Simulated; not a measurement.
ZnO:
```
CELL_PARAMETERS angstrom
      0.00000     2.28502     2.28502
      2.28502     0.00000     2.28502
      2.28502     2.28502     0.00000
ATOMIC_POSITIONS crystal
  O  0.75000 0.75000 0.75000
  Zn 0.00000 0.00000 0.00000
```

Relaxed with HSE06. Special points in fractions of this cell's reciprocal vectors: Γ (0.000, 0.000, 0.000); X (0.500, 0.000, 0.500); U (0.625, 0.250, 0.625); K (0.375, 0.375, 0.750); L (0.500, 0.500, 0.500); W (0.500, 0.250, 0.750).

Task: List the band energies nearest the valence-band maximum at these points for plane-wave PAW HSE06.

Result: In eV from the valence-band maximum; about four levels below and three above (degenerate sets whole), none deeper than 8.9 eV; … stands for higher levels left out; points with the same levels are listed once.

```tsv
k	below	above
Γ	-5.60 -5.60 0.00 0.00 0.00	…
X	-5.46 -3.68 -2.33 -2.33	…
U	-5.18 -4.25 -2.97 -1.81	…
L	-5.52 -5.52 -5.07 -0.84 -0.84	…
W	-5.12 -4.01 -2.99 -2.40	…
```

Space group F-43m (zinc blende). A made-up cell: these elements were put on the sites of a structure type; the Crystallography Open Database files this formula in space group No. 216, but the cells were not matched. It is not the phase usual at ambient conditions (space group No. 186). The cell was relaxed with HSE06 under the symmetry of its start; whether a distortion lowers the energy is not shown. The hybrid was solved on a coarse mesh, the path and, where they were found, the r²SCAN edge points; its band edges are the extreme levels among these.

Potentials: the later of the program's two PAW sets.
